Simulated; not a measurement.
The relaxed structure here is a generated cell of ZnAu: the first start was made by placing the elements on the sites of a structure type, and the end was not matched to a known phase here, so it may be hypothetical. Known forms of ZnAu include space group No. 221.

A relaxed structure of ZnAu. Space group P4₂/mnm (No. 136). Calculation: PBE (plane waves to 420 eV, PAW, scalar-relativistic).

```cif
data_Au4Zn4
_chemical_formula_sum 'Zn4 Au4'
_space_group_name_H-M_alt 'P 1'
_space_group_IT_number 1
_cell_length_a 8.26787
_cell_length_b 8.26787
_cell_length_c 2.74567
_cell_angle_alpha 90.000
_cell_angle_beta 90.000
_cell_angle_gamma 90.000
loop_
_space_group_symop_operation_xyz
  'x, y, z'
loop_
_atom_site_label
_atom_site_type_symbol
_atom_site_fract_x
_atom_site_fract_y
_atom_site_fract_z
_atom_site_occupancy
Zn1 Zn 0.88425 0.11575 0.50000 1
Zn2 Zn 0.38425 0.38425 0.00000 1
Zn3 Zn 0.61575 0.61575 0.00000 1
Zn4 Zn 0.11575 0.88425 0.50000 1
Au1 Au 0.80683 0.80683 0.50000 1
Au2 Au 0.30683 0.69317 0.00000 1
Au3 Au 0.69317 0.30683 0.00000 1
Au4 Au 0.19317 0.19317 0.50000 1
```

```yaml
volume_per_atom: 23.46 Å³
band_gap: no gap (metallic)
Density of states at the Fermi level: about 0.41 states/eV/atom (0.05 eV Fermi–Dirac broadening, 6×6×17 k-mesh)
shortest_distances: Au–Zn 2.62 Å; Zn–Zn 2.71 Å; Au–Au 2.75 Å
k-mesh: 6×6×17
```

Band energies at high-symmetry points (eV from the Fermi level; labels of this space group; no spin-orbit coupling), from −5 eV up to 5.0 eV:

| point | energies |
|---|---|
| Γ | -4.67 -4.64 -3.87 -3.87 -3.86 -3.73 -3.38 -3.38 -3.04 -2.90 -2.90 -2.83 -2.63 -2.63 -2.63 -2.62 -2.60 -2.12 -2.12 -0.96 -0.85 3.88 3.88 4.06 4.39 4.97 4.97 |
| X | -4.61 -4.61 -4.07 -4.07 -3.76 -3.76 -3.46 -3.46 -3.17 -3.17 -2.97 -2.97 -2.86 -2.86 -2.63 -2.63 -2.62 -2.62 -0.03 -0.03 0.67 0.67 2.38 2.38 4.89 4.89 |
| M | -4.32 -4.32 -4.27 -4.27 -3.92 -3.92 -3.72 -3.72 -2.93 -2.93 -2.90 -2.90 -2.63 -2.63 -2.62 -2.62 -2.07 -2.07 -1.03 -1.03 1.27 1.27 2.20 2.20 4.79 4.79 |
| Z | -4.70 -4.70 -4.59 -4.59 -4.43 -4.43 -3.73 -3.73 -3.72 -3.72 -3.68 -3.68 -3.15 -3.15 -3.07 -3.07 -0.75 -0.75 -0.17 -0.17 0.67 0.67 1.34 1.34 2.79 2.79 2.84 2.84 4.25 4.25 4.72 4.72 |
| R | -4.77 -4.77 -4.61 -4.61 -4.27 -4.27 -3.87 -3.87 -3.73 -3.73 -3.64 -3.64 -3.11 -3.11 -3.08 -3.08 -0.82 -0.82 -0.44 -0.44 1.22 1.22 1.68 1.68 1.82 1.82 2.60 2.60 4.99 4.99 |
| A | -4.80 -4.80 -4.60 -4.60 -4.29 -4.29 -3.71 -3.71 -3.68 -3.68 -3.65 -3.65 -3.11 -3.11 -3.04 -3.04 -1.51 -1.51 0.41 0.41 0.61 0.61 1.33 1.33 2.70 2.70 2.77 2.77 4.91 4.91 |

No spin polarisation in the result.

The run could not lose the symmetry of its start: the end is stationary, and may be a saddle point rather than a minimum.
